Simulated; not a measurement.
The pitch of a micro-beam scales with √(E/ρ), and the ratio of shear to bulk modulus hints at brittleness.

The reference row is TiN. A doubly clamped beam 10 μm long and 100 nm thick, first flexural mode, no residual stress.

Methods, by column: K, G: r²SCAN, elastic tensor, Hill average; density, volume per atom: r²SCAN, relaxed cell.

Started from generated or typed cells, with no claim that the phase is known: 6H-AlN. Runs started from generated or typed cells of the structure named: TiN; WC; cubic BN. Started from a generated cinnabar cell that relaxed to rock salt: YN. Whether these are the forms stable at ambient conditions was not checked: SiC (P6₃mc, hP16). Over 15 meV/atom above the lowest phase of their formula at hand: 6H-AlN (17 meV/atom, r²SCAN), cubic BN (60 meV/atom, r²SCAN, against a layered phase and without a dispersion term, so no guide to which of the two is stable). Spin–orbit coupling is left out unless named.

```
crystal                     K (GPa)  G (GPa)  density (g/cm³)  V (Å³/atom)
--------------------------  -------  -------  ---------------  -----------
TiN (rock salt), reference      296      202             5.42         9.48
WC (P-6m2)                      403      298            15.61        10.41
6H-AlN                          211      133             3.27        10.42
YN (rock salt)                  170      129             5.83        14.67
SiC (P6₃mc, hP16)               228      203             3.22        10.33
cubic BN                        392      404             3.50         5.88
```

Working rules: Pugh ratio k = G/K (over about 0.57 points to brittle, under it to ductile behaviour); E = 9KG/(3K + G); bar speed = √(E/ρ); f = 1.028 √(E/ρ) t/L², in MHz for km/s, nm and μm.

Problem. Work out G/K, E, bar speed and beam frequency for YN.

Solution. 
- k = 129/170 = 0.76
- E = 9 × 170 × 129/(3 × 170 + 129) = 308.9 GPa
- bar speed: √(308.9/5.83) = 7.28 km/s
- f = 1.028 × 7.28 × 100/10² = 7.48 MHz

Problem. Put the candidates in order of beam frequency, highest first.

Solution. The same steps for every row:

| crystal | k = G/K | E (GPa) | bar speed (km/s) | beam frequency (MHz) |
|---|---|---|---|---|
| TiN (rock salt), reference | 0.68 | 493.7 | 9.54 | 9.81 |
| WC (P-6m2) | 0.74 | 717.2 | 6.78 | 6.97 |
| 6H-AlN | 0.63 | 330 | 10.05 | 10.3 |
| YN (rock salt) | 0.76 | 308.9 | 7.28 | 7.48 |
| SiC (P6₃mc, hP16) | 0.89 | 470 | 12.08 | 12.4 |
| cubic BN | 1.03 | 902.1 | 16.05 | 16.5 |

By beam frequency (highest first): cubic BN (16.5 ± 0.34), SiC (P6₃mc, hP16) (12.4 ± 0.26), 6H-AlN (10.3 ± 0.22), TiN (9.81 ± 0.21), YN (7.48 ± 0.16), WC (6.97 ± 0.15). The ± follows from allowances picked for this note (K 5 %, G 5 %, density 1 %), carried to first order and added in quadrature; ≈ joins neighbours closer than their two ± added in quadrature. On this figure 3 of 5 candidates do clearly better than the reference.

Problem. How does K vary with volume per atom across these crystals?

Solution. K falls with volume per atom in these rows (rank correlation −0.66 over 6 rows). The usual reason: bulk modulus is bond energy per volume, so short bonds count steeply.

Polycrystal averages of solids that hold B, C, N, O or Si, with a universal anisotropy index under 0.8. Film stress and anchors shift real frequencies, and Pugh's ratio is a rule of thumb. Where several phases of a formula are at hand, those over 0.1 eV/atom above the lowest were not drawn (by r²SCAN where it compared them, else by the largest value; a layered or molecular lowest phase counts only with a dispersion term); other phases could lie lower still. Each row is the phase named, which need not be the stable one under ambient conditions. The rows are a sample and no shortlist: familiar crystals first, some related and some not, whatever their agreement with measurement; tables with many equal figures were not kept. Limits of the draw: G over 60 GPa and over half of K, three elements at most and B, C, N, O or Si among them, no carbonates, anisotropy index under 0.8; for moduli and speeds, an anisotropy index under 2.5, no layered crystals; no unfamiliar magnets, and cubic perovskites only if shown or known to be stable. As a rule kept out of such tables: 4f compounds, open-shell compounds run without a Hubbard term, cells found unstable in the tests at hand, cells close to a higher symmetry, and runs set to a pressure or over 12 % in volume from the crystal's fullest run.
